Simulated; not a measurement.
Screening candidate structures of CuGe₃Sb₂I

Computed with an electronic-structure code, DFT PBE, scalar-relativistic, plane waves, PAW. Each cell gets a short relaxation within its symmetry: 420 eV, a coarse mesh through Γ, smearing of 0.15 eV, at most 16 steps to 0.08 eV/Å and 0.8 GPa. Magnetic atoms start with parallel moments. Energies are free energies per atom, good to about 0.1 eV/atom between metallic cells, end volumes are rough, and groups of ends are read at 0.1 Å.

The candidates are structure types from databases with the species swapped and random cells on Wyckoff sites, with guessed sizes. Not shown: 5 further candidates, unfinished, in doubt or set aside.

| # | made from | sites | V start (Å³/atom) |
| --- | --- | --- | --- |
| 1 | random sites (P-3m1) | Cu 1b; Ge 3e; Sb 2d; I 1a | 27.4 |
| 2 | random sites (P4/mmm) | Cu 1a; Ge 1b, 2h; Sb 2g; I 1d | 28.6 |
| 3 | random sites (P4/mmm) | Cu 1d; Ge 2h, 1c; Sb 2e; I 1a | 28.7 |
| 4 | Ba3ZnN2O cell (P4/mmm) | Cu 1b; Ge 2g, 1d; Sb 2h; I 1c | 25.9 |
| 5 | random sites (P4mm) | Cu 1a; Ge 1b, 2c; Sb 1b, 1b; I 1a | 27.0 |
| 6 | InCo3SnS2 cell (R-3m) | Cu 3b; Ge 9e; Sb 6c; I 3a | 21.2 |
| 7 | random sites (P-4m2) | Cu 1d; Ge 2g, 1a; Sb 2e; I 1c | 30.6 |
| 8 | random sites (P3m1) | Cu 1b; Ge 3d; Sb 1a, 1b; I 1a | 24.3 |
| 9 | InRh3PbS2 cell (R-3m) | Cu 3a; Ge 9e; Sb 6c; I 3b | 23.3 |
| 10 | random sites (Cmmm) | Cu 2b; Ge 4i, 2c; Sb 4h; I 2a | 31.0 |
| 11 | random sites (P6/mmm) | Cu 1a; Ge 3g; Sb 2c; I 1b | 29.7 |
| 12 | random sites (Pmm2) | Cu 1d; Ge 2h, 1a; Sb 2g; I 1c | 29.9 |
| 13 | Ba3ZnN2O cell (P4/mmm) | Cu 1c; Ge 2g, 1d; Sb 2h; I 1b | 25.9 |
| 14 | random sites (P-4m2) | Cu 1d; Ge 2g, 1c; Sb 2e; I 1a | 24.9 |
| 15 | random sites (P4mm) | Cu 1b; Ge 2c, 1b; Sb 2c; I 1a | 27.4 |
| 16 | random sites (P4/mmm) | Cu 1b; Ge 2g, 1a; Sb 2h; I 1d | 26.4 |
| 17 | random sites (P4mm) | Cu 1a; Ge 1b, 2c; Sb 2c; I 1b | 25.4 |
| 18 | random sites (P3m1) | Cu 1b; Ge 3d; Sb 1c, 1a; I 1c | 29.2 |
| 19 | random sites (P-6m2) | Cu 1e; Ge 1f, 2h; Sb 1d, 1a; I 1c | 30.7 |
| 20 | random sites (P-6m2) | Cu 1a; Ge 2h, 1e; Sb 2i; I 1f | 25.7 |

Question: What does the screen give?

Answer: The lowest end has space group Pmm2 (No. 25) and 26.4 Å³/atom; only candidate 12 reaches it. The lowest start before relaxing, candidate 11, ends 0.38 eV/atom higher, so unrelaxed energies would have misled. 1 other end lies within 0.1 eV/atom of it, so the top isn't resolved yet.

```tsv
#	E start (eV/atom)	E end (eV/atom)	end group	V end (Å³/atom)	finished	same end as
12	1.40	0.00	Pmm2	26.4	yes	-
17	1.37	0.04	P4mm	29.4	stopped early	-
5	2.05	0.11	P4mm	26.5	stopped early	-
4	3.28	0.11	P4/mmm	26.5	yes	-
20	3.69	0.12	P-6m2	29.0	yes	-
14	1.11	0.15	P-4m2	34.1	yes	-
16	2.90	0.15	P4/mmm	24.6	yes	-
8	1.14	0.16	P3m1	31.6	yes	-
15	0.63	0.18	P4mm	28.5	stopped early	-
9	0.75	0.25	R-3m	23.1	yes	-
2	3.07	0.32	P4/mmm	28.3	yes	-
13	1.06	0.32	P4/mmm	28.2	yes	2
11	0.46	0.38	P6/mmm	25.2	yes	-
6	1.05	0.45	R-3m	25.5	yes	-
18	1.49	0.52	P3m1	35.7	stopped early	-
7	2.97	0.54	P-4m2	40.8	yes	-
1	4.32	0.60	P-3m1	23.6	stopped early	-
3	1.47	0.62	P4/mmm	35.3	yes	-
10	3.48	0.84	Cmmm	33.8	stopped early	-
19	2.75	0.90	P-6m2	38.7	yes	-
```

Energies count from the lowest end; groups are read at 0.1 Å. Cells stopped early, at the step cap or the time limit, are upper bounds. Ends are matched loosely, so a merged end can be a slightly distorted copy, and ends listed apart can be strained forms of one structure.

These runs have no spin–orbit coupling, which can matter for I and Sb. No Hubbard U is applied to the 3d shell of Cu. The runs shown took about 79 CPU minutes on Intel(R) Xeon(R) Platinum 8259CL CPU @ 2.50GHz (Skylake/Cascade Lake), a shared host. Some structure types and database cells were kept out of the candidates from the start, so a known form may be missing.
